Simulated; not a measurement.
# AcS, relaxed from a wurtzite start to space group P6_3/mmc (read at 0.02 Å)

Method: PBEsol, scalar-relativistic; no spin polarisation; PAW, 600 eV, Γ-centred 8×8×6 mesh, 0.05 eV Gaussian smearing; PAW files: the program's generated set soft_2.

Space group P6_3/mmc (No. 194). a = 5.064 Å, b = 5.064 Å, c = 5.989 Å, α = 90.00°, β = 90.00°, γ = 120.00°
```json
{"atom": "Ac", "site": "2c", "symmetry": "-6m2", "x": "0.6667", "y": "0.3333", "z": "0.7500"}
{"atom": "S", "site": "2d", "symmetry": "-6m2", "x": "0.6667", "y": "0.3333", "z": "0.2500"}
```

The cell came from substitution into a structure type; whether the compound takes it is for experiment to say.

The cell above was scaled in volume, and shape and atoms were relaxed at each volume within its symmetry. Energies are counted from the cell above.

| V (Å³/atom) | ΔE (meV/atom) | P (GPa) |
| --- | --- | --- |
| 31.93 | 10.8 | 2.7 |
| 32.59 | 2.6 | 1.3 |
| 33.26 | 0.0 | 0.0 |
| 33.92 | 2.5 | -1.1 |
| 34.59 | 9.5 | -2.2 |

Task: What do the points give for the equilibrium volume, the bulk modulus and its pressure derivative (third-order Birch–Murnaghan)?

Result: V0 = 33.25 Å³/atom, B0 = 61 GPa, B0′ = 4.4.

B0·V0 = 60.9 GPa × 33.25 Å³ = 12.65 eV/atom sets the scale: near the minimum ΔE ≈ ½ B0 V0 x², with x = V/V0 − 1, and a pressure of 0.6 GPa squeezes the volume by about 1 %. At the ends of the curve: x = −4.0 % predicts 10.0 meV/atom and the run gives 10.8; x = +4.0 % predicts 10.2 meV/atom and the run gives 9.5. Compression costs more and expansion less than the parabola says, since the crystal stiffens as it shrinks; B0′ measures that.

For elements this heavy, spin–orbit coupling would shift levels and gaps; it isn't included here. The run is a metal.

Wall-clock times with 4 atoms in the input, where recorded: PBEsol fixed-volume relaxation (4 runs), 12 to 14 s each; PBEsol single point, 18 s. They ran on 4 threads of Intel Xeon Platinum 8375C (Ice Lake). Launch command: `dft run input.yaml --threads 4 --pin off --max-ram 4096MiB --backend cpu --events-out ev --progress --plain --runs-dir out`. Each time covers all that its run computed. The hosts were shared, and the program was a development build.
